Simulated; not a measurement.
# Settings compared: KRb2BiF6

input.yaml:

```yaml
crystal:
  lattice:
    - [-0.11504744, 4.86008192, 4.8224188]
    - [4.76155545, -0.05304762, 4.76041898]
    - [4.74939965, 4.78592629, -0.04089181]
  atoms:
    - { symbol: F, position: [0.764108, 0.217849, 0.25974] }
    - { symbol: F, position: [0.27318, 0.749022, 0.225774] }
    - { symbol: F, position: [0.246459, 0.733682, 0.769769] }
    - { symbol: F, position: [0.772243, 0.27196, 0.735261] }
    - { symbol: F, position: [0.221905, 0.241828, 0.769459] }
    - { symbol: F, position: [0.766125, 0.771517, 0.233851] }
    - { symbol: K, position: [0.471572, 0.517892, 0.470634] }
    - { symbol: Rb, position: [0.271195, 0.247837, 0.243982] }
    - { symbol: Rb, position: [0.75802, 0.748124, 0.724524] }
    - { symbol: Bi, position: [0.997842, 0.981903, 0.019262] }
kpoints:
  mp_grid: { grid: [3, 3, 3], shift: [0.0, 0.0, 0.0] }
magnetization:
  spin_polarized: false
scf:
  occupations: { method: fermi_dirac, width: 0.0931 }
hamiltonian:
  pseudopotentials: { kind: paw }
  xc: r2scan
basis:
  ecutwfc: 500
output:
  forces: true
  stress: true
  eigenvalues: true
```

Run with:

```bash
dft run input.yaml --threads 1 --pin off --max-ram 2560MiB --backend cpu --events-out ev --progress --plain --runs-dir out
```

Origin of the cell: a known structure type with other elements, at an estimated volume, so it need not be a known compound.

Output of this run (shortened):

```
Pseudopotentials: kind: paw
Pseudopotential: F, paw, valence charge 7, recommended cutoff 500 eV (meta_gga), F.paw
Pseudopotential: K, paw, valence charge 9, recommended cutoff 500 eV (meta_gga), K.paw
Pseudopotential: Rb, paw, valence charge 9, recommended cutoff 500 eV (meta_gga), Rb.paw
Pseudopotential: Bi, paw, valence charge 15, recommended cutoff 500 eV (meta_gga), Bi.paw
Functional definition: r2SCAN
  exchange = r2scan_x(k0 = k0, k1 = k1, a1 = a1)
  correlation = r2scan_c
Crystal: 10 atoms, lattice volume = 224.560 Å³
Basis set: ecut = 500 eV, 5745 PW (Γ), exchange–correlation on 200×200×200 points (64 copies of the dense FFT grid, shifted against one another)
Bands: 52, of which v1, the nominal top of the filled ones, is band 42 counted from 1 (41 counted from 0)
[… 15 lines left out …]
Initial density: superposition of atomic densities (neutral atoms: chi_scale 0, normalization atom), corrected by the library's trained network
Functional: x = r2scan, c = r2scan; τ floored in thin density (d = 2e-4 eV/Å³)
SCF iter   1: F=—  HF=-25377.641535 eV  Δρ=7.70e-3  dr2=1.35e-1  dr2_τ=1.72e-1  defer=15
SCF iter   2: F=—  HF=-25377.804176 eV  Δρ=3.81e-3  dr2=1.04e-2  dr2_τ=3.52e-3  defer=61
SCF iter   3: F=—  HF=-25377.804136 eV  Δρ=1.53e-3  dr2=3.34e-3  dr2_τ=3.89e-4  defer=47
SCF iter   4: F=—  HF=-25377.803550 eV  Δρ=3.47e-4  dr2=1.73e-4  dr2_τ=2.07e-5  defer=47
SCF iter   5: F=—  HF=-25377.803557 eV  Δρ=1.37e-4  dr2=2.80e-5  dr2_τ=3.58e-6  defer=47
SCF iter   6: F=—  HF=-25377.803455 eV  Δρ=3.21e-5  dr2=2.36e-6  dr2_τ=2.78e-7  defer=47
SCF iter   7: F=—  HF=-25377.803456 eV  Δρ=1.12e-5  dr2=2.04e-7  dr2_τ=2.49e-8  defer=47
SCF iter   8: F=-25377.803456 eV  HF=-25377.803456 eV  Δρ=7.49e-6  dr2=8.96e-8  dr2_τ=8.68e-9
SCF 1 converged in 8 iterations: F = -25377.803456 eV  dr2 = 8.96e-8
SCF converged after 8 iterations
Free energy (F): -25377.803456 eV
Harris-Foulkes:  -25377.803456 eV  (|F-HF|=4.18e-8)
Internal energy: -25377.803456 eV  (E = F + TS)
E sigma→0 (E₀):  -25377.803456 eV
Fermi energy:    4.313293 eV
--- Per-component energies (eV) ---
  E_band       = -752.274772
  E_kinetic    = 2186.116724
  E_local      = -7783.364478  (includes V_loc(G=0)·N_el)
  E_nonlocal   = 1358.863671
  E_hartree    = 2775.955677
  E_xc         = -1003.129660
  E_vxc        = -1348.888974  (∫ρ·V_xc dr)
  E_paw        = -17961.441995  (= ΣΔE_a)
  E_vpaw       = -809.035436  (= ΣTr[D̂ρ^β])
  E_aug_tail   = 0.005824  (compensation charges beyond the density's cutoff)
  E_vtau       = 92.112009  (kinetic-family band-sum trace: ∫τ·v_τ [+ j·A + Jᵃ·Aᵃ] dr)
  E_ewald      = -4951.006376
  E_core_change = 0.197158  (= ΣΔE_core)
  E_smearing   = -0.000000  (= −TS)
  Σ components = -25377.803456   (vs F -25377.803456, Δ=0.00e0)
--- Forces (eV/Å), atoms counted from 1 ---
  atom   1  F     -0.859951     0.095119    -0.146027
  atom   2  F      0.081518    -2.764733    -0.037924
[… 3 lines left out …]
  atom   6  F      0.087726    -0.034502    -0.745438
  atom   7  K      0.111969     2.422795    -0.034244
  atom   8  Rb    -0.002942    -0.105451    -0.034837
  atom   9  Rb    -0.026909     0.020041    -0.180538
  atom  10  Bi    -0.461454    -0.785576     1.942453
  max |Σ_I F_I| component: 8.80e-5 eV/Å
--- Stress (GPa, compression-positive) ---
       -3.150140       0.456235       0.106919
        0.456234      -1.631150       0.090680
        0.106919       0.090680      -1.078146
  P = ⅓ Tr σ = -1.9531 GPa (-19.531 kbar)
```

The same input was run again with these changes:

1. `kpoints.mp_grid.grid` [3, 3, 3] → [4, 4, 4]; `scf.convergence.dr2_threshold` default → 1.0e-09
2. `accuracy` default → medium; `scf.lower_state_search` default → standard; `kpoints.mp_grid.grid` [3, 3, 3] → [4, 4, 4]
3. `kpoints.mp_grid.grid` [3, 3, 3] → [4, 4, 4]; `scf.convergence.dr2_threshold` default → 1.0e-06; `scf.lower_state_search` default → standard
4. `basis.ecutrho_ratio` default → 1; `scf.max_iter` default → 60

```tsv
run	end	SCF iterations	P (GPa)	max force component (eV/Å)	moment (μB)	ΔE(σ→0) (meV/atom)
base	converged	8	-1.95	2.765	–	0
1	converged	10	-1.95	2.765	–	0.00
2	converged	8	-1.95	2.765	–	0.00
3	converged	7	-1.95	2.765	–	0.00
4	converged	8	-0.29	2.880	–	-268.16
```

Energies are compared only where functional, datasets, charge and starting cell are the same.

Not properties of the system: run 4 (a density cutoff below four times the waves').

Caveats of the base run: no spin-orbit coupling, though heavy elements are present.

Run 3: the SCF threshold is loose for forces.
Run 4: the cutoff lies below the datasets' advice.

Time of the base run: 39 s on 1 thread of Arm Neoverse V2 (shared host), peak memory 0.96 GiB, from the program's own first density.
